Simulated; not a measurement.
Here is the system:

LiCl:
```
CELL_PARAMETERS angstrom
      0.00000     2.53237     2.53237
      2.53237     0.00000     2.53237
      2.53237     2.53237     0.00000
ATOMIC_POSITIONS crystal
  Li 0.00000 0.00000 0.00000
  Cl 0.50000 0.50000 0.50000
```

This is the PBEsol-relaxed structure.

**Question.** All from plane-wave PAW PBEsol, unless another level is named. Give the electronic dielectric constant ε∞ (DFPT).

**Answer.** 3.07.

**Question.** Predict the Born charges (a third of the trace).

**Answer.** Li +1.17, Cl -1.17 e.

Space group Fm-3m (rock salt). The cell was relaxed with PBEsol under the symmetry of its start.

Potentials: the earlier of the program's two PAW sets. The files were generated under PBE; for other functionals the program regenerates the frozen cores, and for LDA and PBEsol the local potential too.
